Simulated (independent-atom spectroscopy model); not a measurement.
## X-ray reflectivity of CeO₂ / Si

Model calculation of the specular X-ray reflectivity by Parratt recursion with Névot-Croce roughness and Henke factors; no beam divergence or background; θ is the grazing angle of incidence, not 2θ. Photon energy 8047.8 eV; layers from the top.

| layer | density (g/cm³) | thickness (nm) | roughness of its top (nm) |
| --- | --- | --- | --- |
| CeO₂ | 6.3 | 3.14 | 0.6 |
| Si | 2.33 | substrate | 0.6 |

(θ (°), log₁₀ R): (0.100, -0.04), (0.150, -0.07), (0.200, -0.12), (0.250, -0.61), (0.300, -0.91), (0.350, -1.12), (0.400, -1.29), (0.450, -1.45), (0.500, -1.59), (0.550, -1.73), (0.600, -1.87), (0.650, -2.01), (0.700, -2.15), (0.750, -2.29), (0.800, -2.43), (0.850, -2.58), (0.900, -2.73), (0.950, -2.89), (1.000, -3.06), (1.050, -3.24), (1.100, -3.43), (1.150, -3.63), (1.200, -3.85), (1.250, -4.09), (1.300, -4.35), (1.350, -4.62), (1.400, -4.88), (1.450, -5.08), (1.500, -5.16), (1.550, -5.14), (1.600, -5.09), (1.650, -5.04), (1.700, -5.01), (1.750, -5.00), (1.800, -5.01), (1.850, -5.04), (1.900, -5.08), (1.950, -5.14), (2.000, -5.21), (2.050, -5.29)

The reflectivity stays below one half from 0.25° on. Away from its ends the grid shows 1 minimum deeper than 0.02 in log₁₀ R, and log₁₀ R is -5.3 at 2.05°.
